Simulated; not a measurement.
NaGa$_{4}$:
```
CELL_PARAMETERS angstrom
     -2.13732     2.13732     5.66880
      2.13732    -2.13732     5.66880
      2.13732     2.13732    -5.66880
ATOMIC_POSITIONS crystal
  Na 0.00000 0.00000 0.00000
  Ga 0.75000 0.25000 0.50000
  Ga 0.25000 0.75000 0.50000
  Ga 0.38936 0.38936 0.00000
  Ga 0.61064 0.61064 0.00000
```

Relaxed with PBE. Special points in fractions of this cell's reciprocal vectors: Γ (0.000, 0.000, 0.000); X (0.000, 0.000, 0.500); P (0.250, 0.250, 0.250); N (0.000, 0.500, 0.000); M (0.500, 0.500, -0.500); S (0.286, 0.714, -0.286); S0 (-0.286, 0.286, 0.286); R (-0.071, 0.071, 0.500); G (0.500, 0.500, -0.071).

Question: List the band energies nearest the Fermi level at these points for PBE with spin–orbit coupling in a plane-wave PAW code.

Answer: In eV from the Fermi level; about four levels below and three above (degenerate sets whole), none deeper than 8.9 eV; points with the same levels are listed once.

```csv
k,below,above
Γ,-1.47 -1.47 -1.42 -1.42,0.96 0.96 1.07 1.07
X,-2.42 -2.42 -0.92 -0.92,0.75 0.75 1.42 1.42
P,-1.83 -1.83 -1.81 -1.81,0.31 0.31 3.03 3.03
N,-0.47 -0.47 -0.03 -0.03,0.61 0.61 0.62 0.62
M,-1.85 -1.85 -0.30 -0.30,0.93 0.93 1.18 1.18
S,-1.35 -1.35 -0.46 -0.46,0.74 0.74 1.18 1.18
R,-1.97 -1.97 -0.83 -0.83,0.83 0.83 1.48 1.48
```

Space group I4/mmm. The workflow started from a Materials Project entry (that database holds measured and hypothetical structures alike); the Crystallography Open Database files this formula in space group No. 139, but the cells were not matched. Whether it is the stable phase at ambient conditions was not checked. The cell was relaxed with PBE under the symmetry of its start; of distortions, only those at the zone centre were tested.

Potentials: the later of the program's two PAW sets.
